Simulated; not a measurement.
Input file for the program:

Input:
```yaml
crystal:
  lattice:
    - [3.3015896684, 0.0, 0.0]
    - [-1.6507948342, 2.8592605257, 0.0]
    - [0.0, 0.0, 4.1410043515]
  atoms:
    - { symbol: Al, position: [0.3333333333, 0.6666666667, 0.75] }
    - { symbol: Al, position: [0.6666666667, 0.3333333333, 0.25] }
    - { symbol: N, position: [0.3333333333, 0.6666666667, 0.25] }
    - { symbol: N, position: [0.6666666667, 0.3333333333, 0.75] }
kpoints:
  mp_grid: { grid: [10, 10, 7] }
basis: { xc_grid: 2 }
hamiltonian:
  xc: pbesol
  pseudopotentials: { kind: paw }
scf:
  occupations: { method: gaussian, width: 0.01 }
relax:
  f_tol: 0.002
  max_steps: 60
  cell: { stress_tol: 0.03 }
output: { eigenvalues: true }
```

Output (shortened):

```
Pseudopotential: Al, paw, valence charge 3
Pseudopotential: N, paw, valence charge 5
Functional definition: PBEsol
Crystal: 4 atoms, lattice volume = 39.092 Å³
Basis set: ecut = 420 eV, 745 PW (Γ), exchange–correlation on 48×48×60 points (8 copies of the dense FFT grid, shifted against one another)
Bands: 12, of which v1, the nominal top of the filled ones, is band 8 counted from 1 (7 counted from 0)
Symmetry: 24 space group operations
Space group: P63/mmc (ITA 194), of the structure as read, at distance tolerance 3.4e-5 Å
k-points: 56 of 700
SCF iter   1: F=—  HF=-1811.560475 eV  |F-HF|=—  |Δ(HF+E_count)|=         —  Δρ=8.33e-3  dr2=2.75e-2  ethr=1.77e-3  ⟨swp⟩=6.4  Hψ=4635  notcnv=0
preconditioner: auto → none
SCF iter   2: F=—  HF=-1811.553373 eV  |F-HF|=—  |Δ(HF+E_count)|=   7.10e-3  Δρ=3.28e-3  dr2=3.13e-3  ethr=1.72e-4  ⟨swp⟩=2.5  Hψ=1706  notcnv=0
SCF iter   3: F=—  HF=-1811.552420 eV  |F-HF|=—  |Δ(HF+E_count)|=   9.53e-4  Δρ=5.98e-4  dr2=4.77e-5  ethr=1.96e-5  ⟨swp⟩=2.1  Hψ=1250  notcnv=0
SCF iter   4: F=—  HF=-1811.552258 eV  |F-HF|=—  |Δ(HF+E_count)|=   1.62e-4  Δρ=4.77e-5  dr2=3.40e-7  ethr=2.98e-7  ⟨swp⟩=2.5  Hψ=1129  notcnv=0
iter 5 did not close the SCF: its close was put off for the readings that it lacked (scf_convergence_deferred on its scf_iter line)
SCF iter   5: F=-1811.552258 eV  HF=-1811.552258 eV  |F-HF|=1.02e-9  |Δ(HF+E_count)|=   1.71e-7  Δρ=4.65e-6  dr2=3.54e-9  ethr=2.12e-9  ⟨swp⟩=1.1  Hψ=707  notcnv=0
SCF iter   6: F=-1811.552258 eV  HF=-1811.552258 eV  |F-HF|=2.18e-11  |Δ(HF+E_count)|=  8.24e-10  Δρ=5.98e-7  dr2=4.60e-11  ethr=2.21e-11  ⟨swp⟩=1.2  Hψ=2105  notcnv=0
SCF 1 converged in 6 iterations: F = -1811.552258 eV  dr2 = 4.60e-11
relax step   1: F+E_penalty+E_count = -1811.55225798 eV  Δ(F+E_penalty+E_count) = +0.000e0 eV  max|allowed force component| = 6.939e-17 eV/Å  Δτ_max = 0.0000 Å  P = +0.000 GPa  Ω = 39.092 Å³  (6 SCF iters, dr2 threshold 1.00e-7 eV, accepted)
Crystal: 4 atoms, lattice volume = 39.092 Å³
iter 1 solved again at ethr=9.20e-9 eV; its pass at ethr=3.10e-3 eV (dr2=1.47e-6 eV) is discarded
SCF iter   1: F=—  HF=-1811.552443 eV  |F-HF|=—  |Δ(HF+E_count)|=         —  Δρ=8.40e-6  dr2=2.10e-8  ethr=9.20e-9  ⟨swp⟩=3.2  Hψ=6623  notcnv=0
preconditioner: auto → none
SCF iter   2: F=—  HF=-1811.552258 eV  |F-HF|=—  |Δ(HF+E_count)|=   1.85e-4  Δρ=8.90e-6  dr2=2.76e-8  ethr=1.31e-10  ⟨swp⟩=3.1  Hψ=1410  notcnv=0
SCF iter   3: F=—  HF=-1811.552258 eV  |F-HF|=—  |Δ(HF+E_count)|=   7.06e-9  Δρ=3.80e-6  dr2=4.55e-9  ethr=1.31e-10  ⟨swp⟩=2.4  Hψ=1091  notcnv=0
SCF iter   4: F=—  HF=-1811.552258 eV  |F-HF|=—  |Δ(HF+E_count)|=  7.25e-10  Δρ=2.38e-6  dr2=1.69e-9  ethr=2.84e-11  ⟨swp⟩=1.0  Hψ=672  notcnv=0
SCF iter   5: F=-1811.552258 eV  HF=-1811.552258 eV  |F-HF|=6.82e-13  |Δ(HF+E_count)|=  2.94e-10  Δρ=7.65e-8  dr2=6.85e-13  ethr=1.00e-12  ⟨swp⟩=4.1  Hψ=3243  notcnv=0
SCF 2 converged in 5 iterations: F = -1811.552258 eV  dr2 = 6.85e-13
relax step   2: F+E_penalty+E_count = -1811.55225798 eV  Δ(F+E_penalty+E_count) = -3.183e-12 eV  max|allowed force component| = 7.170e-17 eV/Å  Δτ_max = 0.0000 Å  P = +0.000 GPa  Ω = 39.092 Å³  stress off target by 1.22e-3 GPa  SCF on the basis re-selected at …
basis re-selected at this cell: Δ(F+E_penalty+E_count) = -3.183e-12 eV, ΔP = +0.000 GPa vs the last step
the relaxation is at rest under the 24 symmetry operations that the run kept from its start: a minimum is not shown …
SCF converged after 5 iterations
Stability not checked: this state was not tested for a lower state beside it, because too few of the mixer's solves of this state at the end of the SCF gave a …
Free energy (F): -1811.552258 eV
Harris-Foulkes:  -1811.552258 eV  (|F-HF|=6.82e-13)
Internal energy: -1811.552258 eV  (E = F + TS)
E sigma→0 (E₀):  -1811.552258 eV
Fermi energy:    10.748234 eV
--- Per-component energies (eV) ---
  E_band       = 41.292350
  E_kinetic    = 320.945757
  E_local      = -429.347814  (includes V_loc(G=0)·N_el)
  E_nonlocal   = 110.106767
  E_hartree    = 151.280351
  E_xc         = -202.640445
  E_vxc        = -216.674503  (∫ρ·V_xc dr)
  E_paw        = -1155.146897  (= ΣΔE_a)
  E_vpaw       = -46.298750  (= ΣTr[D̂ρ^β])
  E_aug_tail   = 0.000187  (compensation charges beyond the density's cutoff)
  E_ewald      = -606.844639
  E_core_change = 0.094476  (= ΣΔE_core)
  E_smearing   =  0.000000  (= −TS)
  E_closure    =  0.000000  (closes the sum)
  Σ components = -1811.552258   (vs F -1811.552258, Δ=0.00e0)
  [band-id]    e_kinetic+e_local+e_nonlocal+2·e_hartree+e_vxc+e_vpaw+e_augmentation_tail = 41.292345   (vs E_band 41.292350, Δ=-4.82e-6)
--- Forces (eV/Å), atoms counted from 1 ---
  atom   1  Al     0.00000000     0.00000000     0.00000000
  atom   2  Al     0.00000000     0.00000000     0.00000000
  atom   3  N      0.00000000     0.00000000     0.00000000
  atom   4  N      0.00000000     0.00000000     0.00000000
  max |Σ_I F_I| component: 8.33e-17 eV/Å
--- Stress (GPa, compression-positive) ---
        0.000769       0.000000       0.000000
        0.000000       0.000769       0.000000
        0.000000       0.000000      -0.001216
  P = ⅓ Tr σ = 0.0001 GPa (0.001 kbar)
--- Band table (eV; the first three rows and the last of 56) ---
  k-point 0: bands = ["-7.7796", "-3.9858", "2.1118", "5.7597", "5.7597", "7.4840", "7.4840", "9.0866", "12.4098", "13.5609", "17.3002", "17.3002"]
  k-point 1: bands = ["-7.6510", "-4.3013", "2.4955", "5.8368", "5.8368", "7.3920", "7.3920", "8.5337", "12.8632", "13.7904", "17.1373", "17.1373"]
  k-point 2: bands = ["-7.2730", "-5.0421", "3.4483", "6.0573", "6.0573", "7.1366", "7.1366", "7.3606", "13.7429", "14.3619", "16.9957", "16.9957"]
  k-point 55: bands = ["-5.0431", "-4.9114", "2.1272", "2.2399", "3.6050", "4.4401", "8.0476", "8.2546", "15.6056", "15.7424", "17.3310", "17.6916"]
--- Relaxed structure (1 steps of the walk, 1 accepted, 1 SCFs on fresh bases) ---
  F+E_penalty+E_count = -1811.55225798 eV   max|allowed force component| = 7.170e-17 eV/Å   (the final SCF, on the basis selected at the relaxed cell)
  cell:  # Å, volume = 39.0915 Å³
    - [3.301589668396166, 0.0, 0.0]
    - [-1.650794834198083, 2.8592605257033203, 0.0]
    - [0.0, 0.0, 4.1410043515]
  atoms:
    - { symbol: Al, position: [0.3333333333333333, 0.6666666666666666, 0.75] }
    - { symbol: Al, position: [0.6666666666666666, 0.3333333333333333, 0.25] }
    - { symbol: N, position: [0.3333333333333333, 0.6666666666666666, 0.25] }
    - { symbol: N, position: [0.6666666666666666, 0.3333333333333333, 0.75] }
```

Cost: very roughly 6 core-seconds on shared cores.

Space group P6_3/mmc. The first step of the workflow began from a Materials Project structure, measured or hypothetical; the Crystallography Open Database copy checked does not list it. It is not the phase usual at ambient conditions (wurtzite, space group No. 186). The PBEsol relaxation kept the symmetry of its start; its stability against distortions is not shown here.

Potentials: the later of the program's two PAW sets.

The program is a plane-wave DFT code.
